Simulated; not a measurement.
W$_{2}$C (CdI2 type, space group P-3m1)

```
CELL_PARAMETERS angstrom
      6.01767     0.00000     0.00000
     -1.50442     2.60573     0.00000
      0.00000     0.00000     4.62296
ATOMIC_POSITIONS crystal
  C  0.00000 0.00000 0.00000
  C  0.50000 0.00000 0.00000
  W  0.16667 0.66667 0.25550
  W  0.66667 0.66667 0.25550
  W  0.33333 0.33333 0.74450
  W  0.83333 0.33333 0.74450
```

Scan: atom 4 (W, nearest neighbour C at 2.101 Å; its periodic images, 3.0 Å or more away, move with it) is displaced along Cartesian [110], direction (0.707, 0.707, 0.000) in Cartesian axes, by s. The other atoms stay.

Method: PBEsol-D3(BJ) (plane waves to 420 eV, PAW, scalar-relativistic). k mesh 7×14×8 (Γ-centred), Fermi-Dirac smearing 0.05 eV. E stands for the smeared free energy. Left out: 3 of 11 points, with atoms too close for the PAW data. With partly filled bands, energies and forces of such displacements shift with the k mesh and the smearing. Spin-orbit coupling is left out, though W is heavy. W2C is run without spin polarisation. W2C was placed on the CdI2 prototype, with C on the Cd site and W on the I sites. Diffraction patterns of hexagonal W2C are often indexed in this space group, but the fully ordered carbon layers are a model here. W2C was relaxed with its symmetry unable to fall. The zero of ΔE is the undisplaced structure. The last digit holds for this mesh only.

| s (Å) | ΔE (meV/cell) |
|---|---|
| -0.504 | 2015.4 |
| -0.378 | withheld |
| -0.252 | 472.3 |
| -0.126 | 118.9 |
| 0.000 | 0.0 |
| 0.126 | 131.3 |
| 0.252 | 566.0 |
| 0.378 | 1396.4 |

### Question
Fit a polynomial form (powers 2, 3, 4) to the given rows and predict ΔE at s = -0.378.

### Answer
Least squares on the 7 given rows: ΔE = (7768)·s² + (2893)·s³ + (6394)·s⁴, in meV/cell with s in Å; root-mean-square residual 0.40 meV/cell. At -0.378 the fit gives 1084.2 meV/cell; the calculation gives 1091.7 meV/cell, so the interpolation is off by -7.5 (-0.7 %). The quadratic term alone would give 1109.9 meV/cell.

(For displaced atoms, the force is minus the slope of the energy, and its curvature is a force constant, which sets phonon frequencies.)
